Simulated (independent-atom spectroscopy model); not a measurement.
SmEuSe₂: electron backscattering and penetration

Material: SmEuSe₂, density 7.132 g/cm³ (from a DFT-relaxed cell). Monte Carlo simulation with 6000 electron tracks, free-atom Dirac elastic cross sections and the Joy-Luo stopping power; no straggling, secondaries or channelling.

Beam tilt 0° from the normal.

| beam (keV) | backscatter coefficient | mean exit energy / beam energy | depth holding 99 % of tracks (nm) | median deposition depth (nm) | radius holding 90 % of exits (nm) |
| --- | --- | --- | --- | --- | --- |
| 2 | 0.39 | 0.72 | 46 | 13 | 20 |
| 15 | 0.41 | 0.74 | 860 | 250 | 450 |
| 50 | 0.42 | 0.74 | 6000 | 1800 | 3300 |

Run: 2.3 s of CPU time on 1 thread of Intel(R) Xeon(R) Processor @ 2.60GHz (shared host), peak memory 0.87 GiB.
